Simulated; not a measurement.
Given:

YN:
```cif
data_N4Y4
_chemical_formula_sum 'Y4 N4'
_space_group_name_H-M_alt 'Fm-3m'
_space_group_IT_number 225
_space_group_name_Hall '-F 4 2 3'
_cell_length_a 4.89571
_cell_length_b 4.89571
_cell_length_c 4.89571
_cell_angle_alpha 90.000
_cell_angle_beta 90.000
_cell_angle_gamma 90.000
loop_
_atom_site_label
_atom_site_type_symbol
_atom_site_symmetry_multiplicity
_atom_site_Wyckoff_symbol
_atom_site_fract_x
_atom_site_fract_y
_atom_site_fract_z
_atom_site_occupancy
Y1 Y 4 a 0.00000 0.00000 0.00000 1
N1 N 4 b 0.50000 0.50000 0.50000 1
```
(The calculation used a cell of 2 atoms; values per cell refer to that cell.)

This is the r²SCAN-relaxed structure.

Q: All from plane-wave PAW r²SCAN, unless another level is named. Estimate the Bader charges.

A: Y +1.97, N -1.97 e.

Symmetry was held in the r²SCAN relaxation. No spin polarisation was allowed.

Potentials: the later of the program's two PAW sets.
